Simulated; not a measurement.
Calculated electric field gradients for La5Ge3O

The cell is a Materials Project structure (computed, not necessarily an observed phase), taken as it stands.

```
La Ge O
1.0
     8.98207    0.00000    0.00000
    -4.49104    7.77870    0.00000
     0.00000    0.00000    6.73989
La Ge O
10 6 2
Direct
  0.00000 0.77092 0.25000
  0.00000 0.22908 0.75000
  0.22908 0.22908 0.25000
  0.77092 0.77092 0.75000
  0.77092 0.00000 0.25000
  0.22908 0.00000 0.75000
  0.66667 0.33333 0.00000
  0.33333 0.66667 0.00000
  0.33333 0.66667 0.50000
  0.66667 0.33333 0.50000
  0.00000 0.39777 0.25000
  0.00000 0.60223 0.75000
  0.60223 0.60223 0.25000
  0.39777 0.39777 0.75000
  0.39777 0.00000 0.25000
  0.60223 0.00000 0.75000
  0.00000 0.00000 0.00000
  0.00000 0.00000 0.50000
```

Sites (sets of like atoms) are named by element and the number of their first atom in this list.

Method: Kohn–Sham DFT, r2SCAN, plane waves and PAW, scalar-relativistic, 500 eV cutoff, Γ-centred 5×5×5 k-points, Fermi–Dirac smearing 0.05 eV.

Conventions: |V_zz| ≥ |V_yy| ≥ |V_xx|, η = (V_xx − V_yy)/V_zz, C_Q = eQV_zz/h. Directions are in the Cartesian axes of the cell vectors above, for the atom listed; none is given where the gradient is under 0.02 or η is above 0.95.

```tsv
site	first atom	first shell	V_zz (10²¹ V/m²)	η	direction of V_zz (x, y, z)
La1	1	2 O at 2.66 Å, angle 79°	-5.68	0.77	0.87 0.50 0.00
La7	7	6 Ge at 3.23 Å; also 2 La at 3.37 Å	8.43	0.00	0.00 0.00 1.00
Ge	11	7 La at 3.11–3.35 Å; also 2 La at 3.69 Å	7.28	0.23	0.00 0.00 1.00
O	17	6 La at 2.66 Å	0.77	0.00	0.00 0.00 1.00
```

An axis of threefold or higher order runs through La7 and O, so V_zz lies along it and η is zero.

The run finds no gap above 0.1 eV (a metal, or nearly one), so the gradients can move by 10 % or more with the k-mesh. Without spin–orbit coupling (the program notes it for La) the gradients can shift by some per cent, and by up to a factor of two, as the program warns.

Timing: the run behind this (18 atoms in its input) needed 3.7 min on 2 threads of Intel Xeon at 2.5 GHz (Skylake/Cascade Lake), with a peak memory of 2.7 GiB. Launch command: `dft run input.yaml --threads 2 --pin off --max-ram 5120MiB --backend cpu --events-out ev --progress --plain --runs-dir out`. The host was shared, and the program was a development build.
